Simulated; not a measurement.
GeO₂ (rutile, P4_2/mnm) at seven volumes, DFT-PBE with PAW potentials, shape and atoms relaxed at each. One row is withheld.

| V (Å³/atom) | P (GPa) | gap on the k-mesh (eV) |
|---|---|---|
| 8.871 | 24.23 | 2.38 |
| 9.164 | 14.54 | 1.94 |
| 9.456 | 6.52 | 1.56 |
| 9.749 | 0.02 | 1.23 |
| 10.041 | -5.15 | 0.96 |
| 10.334 | -9.10 | 0.75 |
| 10.626 | ? | ? |

Task: Fit the shown pressures and predict the withheld one.

Result: P = (3/2)B₀(x^(7/2) − x^(5/2))[1 + (3/4)(B′ − 4)(x − 1)] with x = (V₀/V)^(2/3). Least squares on the six rows gives V₀ = 9.753 Å³/atom, B₀ = 191 GPa, B′ = 6.30. At V = 10.626, x = 0.9444 and P = -12.47 GPa. The run itself gave -11.94 GPa.

Task: Do the same for the gap.

Result: A parabola in y = ln(V/V₀) gives E_g = 1.23 + (-9.8)y + (25)y² eV; at y = 0.0857 that is 0.57 eV. The run gave 0.62 eV, so the parabola runs slightly low when extrapolated past the fitted volumes. The gaps shown still fall smoothly, and the miss alone doesn't point to a change of band edges.

The PBE relaxation kept the symmetry of its start. Spin–orbit coupling is left out wherever it is not named.

Potentials: the later of the program's two PAW sets.
